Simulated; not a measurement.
The relaxed structure here is a generated cell of FeSi2: the first start was made by placing the elements on the sites of a structure type, and the end was not matched to a known phase here, so it may be hypothetical.

A relaxed structure of FeSi₂. Level of theory: r2SCAN (plane waves to 500 eV, PAW, scalar-relativistic).

```cif
data_Fe2Si4
_chemical_formula_sum 'Si4 Fe2'
_space_group_name_H-M_alt 'P 1'
_space_group_IT_number 1
_cell_length_a 4.91897
_cell_length_b 4.91897
_cell_length_c 4.91897
_cell_angle_alpha 90.000
_cell_angle_beta 90.000
_cell_angle_gamma 90.000
loop_
_space_group_symop_operation_xyz
  'x, y, z'
loop_
_atom_site_label
_atom_site_type_symbol
_atom_site_fract_x
_atom_site_fract_y
_atom_site_fract_z
_atom_site_occupancy
Si1 Si 0.75000 0.75000 0.75000 1
Si2 Si 0.75000 0.25000 0.25000 1
Si3 Si 0.25000 0.75000 0.25000 1
Si4 Si 0.25000 0.25000 0.75000 1
Fe1 Fe 0.00000 0.00000 0.00000 1
Fe2 Fe 0.50000 0.50000 0.50000 1
```

Question: Find the space group and the Wyckoff positions (tolerance 0.01 Å).

Answer: Space group Pn-3m, origin choice 1 (No. 224); a = 4.9190 Å, b = 4.9190 Å, c = 4.9190 Å, α = 90.00°, β = 90.00°, γ = 90.00°

| atom | site | symmetry | x | y | z |
|---|---|---|---|---|---|
| Si | 4c | .-3m | 0.7500 | 0.7500 | 0.7500 |
| Fe | 2a | -43m | 0.0000 | 0.0000 | 0.0000 |

This is the AFLOW prototype A2B_cP6_224_b_a (C3, as in Cu2O).

Question: Give the shortest distances between elements (the closest pairs, up to four, under 3.6 Å).

Answer: Fe–Si 2.13 Å; Si–Si 3.48 Å.

| Item | Result |
|---|---|
| Volume per atom | 19.84 Å³ |
| Density | 3.13 g/cm³ |
| Band gap | no gap (metallic) |
| Density of states at the Fermi level | about 0.54 states/eV/atom (0.05 eV Fermi–Dirac broadening, 10×10×10 k-mesh) |
| Magnetic moment | net 0.35 μB/atom, ferromagnetic |

Spin state reached: ferromagnetic (net 0.35 μB/atom), from parallel starting moments; other spin orders were not run from this start. r2SCAN tends to overstate moments in metals.

The run could not lose the symmetry of its start, so the end can be a saddle point.

All atoms sit on sites fixed by symmetry, so only the cell could relax.
